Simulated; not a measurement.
With the unnamed program at the PBEsol level (PAW), Mn in the fcc (Cu type) structure (Fm-3m) relaxes to a = 3.460 Å. Mn has 12 nearest neighbours from 2.45 Å (cuboctahedral).

Electronic character: metallic (no gap). The magnetic state found is non-magnetic (starting moments vanished).

This is a known high-temperature phase of the composition, computed here at zero pressure and temperature. The PBEsol relaxation kept the symmetry of its start; whether a distortion lowers the energy is not shown. The workflow began spin-polarised and lost its moments.

Potentials: the later of the program's two PAW sets.
